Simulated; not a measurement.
Crystals of one structure type (wurtzite) and one family of elements, relaxed and computed with DFT-r²SCAN with PAW potentials.

```csv
crystal,V (Å³/atom),B₀ by P(V) fit (GPa)
BN,5.89,390
AlN,10.40,210
GaN,11.37,196
BP,11.67,169
BAs,13.66,141
GaAs,22.73,?
InP,25.77,67.9
```

Fit a straight line to ln B₀ against ln V and predict the withheld value.

Least squares on the 6 shown rows: ln B₀ = -1.20 × ln V + (8.121), with a scatter of 4.3 %. For GaAs this gives 79.2. The run itself gave 72.1, a miss of 9.8 % of that, about twice the scatter. With only six points in the fit, this alone does not show that GaAs is an exception to the trend.

Not the usual ambient phase: BN, wurtzite; BP, wurtzite; BAs, wurtzite; GaAs, wurtzite; InP, wurtzite. All cells were relaxed under the symmetry of their starts (and spin orders); stability against distortions was not tested throughout. Spin–orbit coupling is left out wherever it is not named.

Potentials: the earlier of the program's two PAW sets. The files were generated under PBE; for other functionals the program regenerates the frozen cores, and for LDA and PBEsol the local potential too.
